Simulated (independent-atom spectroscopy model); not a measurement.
Electron backscattering and penetration of NaRh₂O₄

Material: NaRh₂O₄, density 6.635 g/cm³ (from a DFT-relaxed cell). Simulated by single-scattering Monte Carlo in a thick homogeneous target (6000 tracks per energy, so values carry statistical noise): Dirac partial-wave elastic cross sections of free atoms and continuous slowing down by the Joy-Luo formula, without straggling or secondary electrons. Tracks are followed down to 3 % of the beam energy or 100 eV, whichever is larger.

Beam tilt 0° from the normal.

| beam (keV) | backscatter coefficient | mean exit energy / beam energy | depth holding 99 % of tracks (nm) | median deposition depth (nm) | radius holding 90 % of exits (nm) |
| --- | --- | --- | --- | --- | --- |
| 10 | 0.29 | 0.69 | 440 | 140 | 240 |
| 15 | 0.30 | 0.69 | 840 | 270 | 480 |
| 20 | 0.31 | 0.69 | 1400 | 420 | 760 |

Run: 1.1 s of CPU time on 1 thread of Intel(R) Xeon(R) Processor @ 2.60GHz (shared host), peak memory 0.87 GiB.
